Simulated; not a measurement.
Input file for the program:

Input:
```yaml
crystal:
  lattice:
    - [0.0, 2.0056430037, 2.0056430037]
    - [2.0056430037, 0.0, 2.0056430037]
    - [2.0056430037, 2.0056430037, 0.0]
  atoms:
    - { symbol: Al, position: [0.0, 0.0, 0.0] }
kpoints:
  mp_grid: { grid: [17, 17, 17] }
basis: { xc_grid: 2 }
hamiltonian:
  xc: pbesol
  pseudopotentials: { paw: { folder: ./paw }, kind: paw }
scf:
  occupations: { method: gaussian, width: 0.1 }
relax:
  f_tol: 0.01
  max_steps: 60
  cell: { stress_tol: 0.015 }
output: { eigenvalues: true }
```

Output (shortened):

```
Pseudopotential: Al, paw, valence charge 3
Functional definition: PBEsol
Crystal: 1 atoms, lattice volume = 16.136 Å³
Basis set: ecut = 420 eV, 331 PW (Γ), exchange–correlation on 40×40×40 points (8 copies of the dense FFT grid, shifted against one another)
Bands: 6, of which v1, the nominal top of the filled ones, is band 2 counted from 1 (1 counted from 0)
Symmetry: 48 space group operations
Space group: Fm-3m (ITA 225), of the structure as read, at distance tolerance 2.5e-5 Å
k-points: 165 of 4913
SCF iter   1: F=—  HF=-524.602587 eV  |F-HF|=—  |Δ(HF+E_count)|=         —  Δρ=2.33e-2  dr2=9.19e-2  ethr=3.10e-3  ⟨swp⟩=4.4  Hψ=8362  notcnv=0
preconditioner: auto → none
SCF iter   2: F=—  HF=-524.566264 eV  |F-HF|=—  |Δ(HF+E_count)|=   3.63e-2  Δρ=1.11e-2  dr2=2.08e-2  ethr=3.06e-3  ⟨swp⟩=1.0  Hψ=2310  notcnv=0
SCF iter   3: F=—  HF=-524.552221 eV  |F-HF|=—  |Δ(HF+E_count)|=   1.40e-2  Δρ=2.16e-4  dr2=7.31e-6  ethr=6.93e-4  ⟨swp⟩=1.3  Hψ=962  notcnv=0  defer=69
SCF iter   4: F=—  HF=-524.552215 eV  |F-HF|=—  |Δ(HF+E_count)|=   5.36e-6  Δρ=1.82e-5  dr2=4.98e-8  ethr=3.33e-9  ⟨swp⟩=7.3  Hψ=5865  notcnv=0
SCF iter   5: F=-524.552215 eV  HF=-524.552215 eV  |F-HF|=4.00e-11  |Δ(HF+E_count)|=   5.17e-8  Δρ=1.83e-6  dr2=2.03e-10  ethr=1.66e-9  ⟨swp⟩=1.5  Hψ=2562  notcnv=0
SCF 1 converged in 5 iterations: F = -524.552215 eV  dr2 = 2.03e-10
relax step   1: F+E_penalty+E_count = -524.55221542 eV  Δ(F+E_penalty+E_count) = +0.000e0 eV  max|allowed force component| = 0.000e0 eV/Å  Δτ_max = 0.0000 Å  P = +0.167 GPa  Ω = 16.136 Å³  (5 SCF iters, dr2 threshold 1.00e-7 eV, accepted)
Crystal: 1 atoms, lattice volume = 16.171 Å³
iter 1 solved again at ethr=1.69e-8 eV; its pass at ethr=3.10e-3 eV (dr2=5.06e-7 eV) is discarded
SCF iter   1: F=—  HF=-524.552229 eV  |F-HF|=—  |Δ(HF+E_count)|=         —  Δρ=5.88e-5  dr2=5.47e-7  ethr=1.69e-8  ⟨swp⟩=2.3  Hψ=9251  notcnv=0
preconditioner: auto → none
SCF iter   2: F=—  HF=-524.552226 eV  |F-HF|=—  |Δ(HF+E_count)|=   3.52e-6  Δρ=2.83e-5  dr2=1.26e-7  ethr=1.69e-8  ⟨swp⟩=1.0  Hψ=990  notcnv=0
SCF iter   3: F=-524.552225 eV  HF=-524.552225 eV  |F-HF|=1.00e-11  |Δ(HF+E_count)|=   1.84e-7  Δρ=4.91e-7  dr2=2.91e-11  ethr=2.32e-9  ⟨swp⟩=3.1  Hψ=2027  notcnv=0
SCF 2 converged in 3 iterations: F = -524.552225 eV  dr2 = 2.91e-11
relax step   2: F+E_penalty+E_count = -524.55222538 eV  Δ(F+E_penalty+E_count) = -9.963e-6 eV  max|allowed force component| = 0.000e0 eV/Å  Δτ_max = 0.0000 Å  P = -0.015 GPa  Ω = 16.171 Å³  energy of the carried Pulay correction = -6.779e-6 eV  (3 SCF iters, …
Crystal: 1 atoms, lattice volume = 16.168 Å³
iter 1 solved again at ethr=1.47e-10 eV; its pass at ethr=3.10e-3 eV (dr2=4.41e-9 eV) is discarded
SCF iter   1: F=—  HF=-524.552229 eV  |F-HF|=—  |Δ(HF+E_count)|=         —  Δρ=5.43e-6  dr2=4.76e-9  ethr=1.47e-10  ⟨swp⟩=2.1  Hψ=9260  notcnv=0
preconditioner: auto → none
SCF iter   2: F=—  HF=-524.552226 eV  |F-HF|=—  |Δ(HF+E_count)|=   2.94e-6  Δρ=2.45e-6  dr2=9.51e-10  ethr=1.47e-10  ⟨swp⟩=2.0  Hψ=1233  notcnv=0
SCF iter   3: F=-524.552226 eV  HF=-524.552226 eV  |F-HF|=2.27e-13  |Δ(HF+E_count)|=   1.36e-9  Δρ=1.06e-7  dr2=1.36e-12  ethr=1.98e-11  ⟨swp⟩=3.0  Hψ=1976  notcnv=0
SCF 3 converged in 3 iterations: F = -524.552226 eV  dr2 = 1.36e-12
relax step   3: F+E_penalty+E_count = -524.55222610 eV  Δ(F+E_penalty+E_count) = -7.191e-7 eV  max|allowed force component| = 0.000e0 eV/Å  Δτ_max = 0.0000 Å  P =  0.000 GPa  Ω = 16.168 Å³  energy of the carried Pulay correction = -6.205e-6 eV  (3 SCF iters, …
Crystal: 1 atoms, lattice volume = 16.168 Å³
iter 1 solved again at ethr=4.15e-9 eV; its pass at ethr=3.10e-3 eV (dr2=1.24e-7 eV) is discarded
SCF iter   1: F=—  HF=-524.552234 eV  |F-HF|=—  |Δ(HF+E_count)|=         —  Δρ=1.10e-6  dr2=2.60e-11  ethr=4.15e-9  ⟨swp⟩=3.3  Hψ=11677  notcnv=0
preconditioner: auto → none
SCF iter   2: F=—  HF=-524.552231 eV  |F-HF|=—  |Δ(HF+E_count)|=   2.94e-6  Δρ=4.88e-7  dr2=3.93e-12  ethr=8.66e-13 (applied; sched 1.00e-12)  ⟨swp⟩=2.0  Hψ=1244  notcnv=0
SCF iter   3: F=-524.552231 eV  HF=-524.552231 eV  |F-HF|=1.59e-12  |Δ(HF+E_count)|=  8.87e-12  Δρ=1.71e-7  dr2=4.23e-13  ethr=1.00e-12  ⟨swp⟩=4.8  Hψ=3624  notcnv=0
SCF 4 converged in 3 iterations: F = -524.552231 eV  dr2 = 4.23e-13
relax step   4: F+E_penalty+E_count = -524.55223150 eV  Δ(F+E_penalty+E_count) = -5.396e-6 eV  max|allowed force component| = 0.000e0 eV/Å  Δτ_max = 0.0000 Å  P = +0.001 GPa  Ω = 16.168 Å³  stress off target by 7.79e-4 GPa  SCF on the basis re-selected at …
basis re-selected at this cell: Δ(F+E_penalty+E_count) = -5.396e-6 eV, ΔP = +0.001 GPa vs the last step
SCF converged after 3 iterations
Stability not checked: this state was not tested for a lower state beside it, because too few of the mixer's solves of this state at the end of the SCF gave a …
Free energy (F): -524.552231 eV
Harris-Foulkes:  -524.552231 eV  (|F-HF|=1.59e-12)
Internal energy: -524.549693 eV  (E = F + TS)
E sigma→0 (E₀):  -524.550962 eV
Entropy (-TS):   -0.002539 eV (-2.539 meV/atom)
Fermi energy:    8.091735 eV
--- Per-component energies (eV) ---
  E_band       = 10.836339
  E_kinetic    = 22.847950
  E_local      = 10.680173  (includes V_loc(G=0)·N_el)
  E_nonlocal   = 10.103727
  E_hartree    = 0.104079
  E_xc         = -37.550124
  E_vxc        = -29.531835  (∫ρ·V_xc dr)
  E_paw        = -456.740261  (= ΣΔE_a)
  E_vpaw       = -3.471830  (= ΣTr[D̂ρ^β])
  E_aug_tail   = -0.000003  (compensation charges beyond the density's cutoff)
  E_ewald      = -74.014373
  E_core_change = 0.019139  (= ΣΔE_core)
  E_smearing   = -0.002539  (= −TS)
  E_closure    = 0.000000  (closes the sum)
  Σ components = -524.552231   (vs F -524.552231, Δ=0.00e0)
  [band-id]    e_kinetic+e_local+e_nonlocal+2·e_hartree+e_vxc+e_vpaw+e_augmentation_tail = 10.836340   (vs E_band 10.836339, Δ=9.09e-7)
--- Forces (eV/Å), atoms counted from 1 ---
  atom   1  Al     0.00000000     0.00000000     0.00000000
  max |Σ_I F_I| component: 0.0 eV/Å
--- Stress (GPa, compression-positive) ---
        0.000779       0.000000       0.000000
        0.000000       0.000779       0.000000
        0.000000       0.000000       0.000779
  P = ⅓ Tr σ = 0.0008 GPa (0.008 kbar)
--- Band table (eV; the first three rows and the last of 165) ---
  k-point 0: bands = ["-3.1728", "20.7136", "20.7136", "20.7136", "22.4304", "22.4304"]
  k-point 1: bands = ["-3.0776", "19.1244", "20.4093", "20.4093", "22.8817", "22.8817"]
  k-point 2: bands = ["-2.7923", "16.7641", "19.8980", "19.8980", "23.0092", "23.7946"]
  k-point 164: bands = ["6.4751", "7.5033", "8.5641", "9.5511", "23.3178", "24.1113"]
--- Relaxed structure (3 steps of the walk, 3 accepted, 1 SCFs on fresh bases) ---
  F+E_penalty+E_count = -524.55223150 eV   max|allowed force component| = 0.000e0 eV/Å   (the final SCF, on the basis selected at the relaxed cell)
  cell:  # Å, volume = 16.1683 Å³
    - [0.0, 2.0069868525213845, 2.0069868525213845]
    - [2.0069868525213845, 0.0, 2.0069868525213845]
    - [2.0069868525213845, 2.0069868525213845, 0.0]
  atoms:
    - { symbol: Al, position: [0.0, 0.0, 0.0] }
```

Cost: very roughly 4 core-seconds on shared cores.

The cell was relaxed with PBEsol under the symmetry of its start.

Potentials: the earlier of the program's two PAW sets. The files were generated under PBE; for other functionals the program regenerates the frozen cores, and for LDA and PBEsol the local potential too.

The program is a plane-wave DFT code.
